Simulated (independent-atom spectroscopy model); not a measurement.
**Ca₃Mn₄BiO₁₂: X-ray fluorescence**

Material: Ca₃Mn₄BiO₁₂, density 5.405 g/cm³ (from a DFT-relaxed cell). Calculated with the Sherman equation for a thick sample under monochromatic light: primary fluorescence only, ideal detector. Only a fixed set of main lines is modelled (Kα, Kβ; from Sc Lℓ, Lη, Lα, Lβ1-4,6,15, Lγ1-3; from Gd Mα and Mβ, which are rough), and Siegbahn partners within 80 eV are merged at their weighted mean. Lines under 1 keV or 0.3 % are left out.

Conditions: 17.479 keV photons, incidence 30°, take-off 60° from the surface.

```csv
energy (keV),assignment,relative intensity,depth (μm)
2.422,"Bi Mα1,2",3.6,2.1
2.525,Bi Mβ,2.3,2.3
3.690,"Ca Kα1,2",2.5,2.6
4.013,"Ca Kβ1,3",0.36,2.9
5.895,"Mn Kα1,2",29.0,5.0
6.490,"Mn Kβ1,3",4.6,6.0
9.419,Bi Lℓ,4.9,8.0
10.731,Bi Lα2,11.2,9.6
10.839,Bi Lα1,100.0,9.7
11.712,Bi Lη,1.9,11
12.480,Bi Lβ6,1.7,11
12.691,Bi Lβ4,6.1,12
12.976,"Bi Lβ2,15",26.5,12
13.024,Bi Lβ1,77.9,12
13.211,Bi Lβ3,6.8,12
15.248,Bi Lγ1,16.0,12
15.582,Bi Lγ2,1.7,12
15.709,Bi Lγ3,2.0,12
```

The depth is the 1/e sampling depth of each line in this geometry.

No peak is listed for O: its lines are not excited, lie outside the range or fall under the cut.
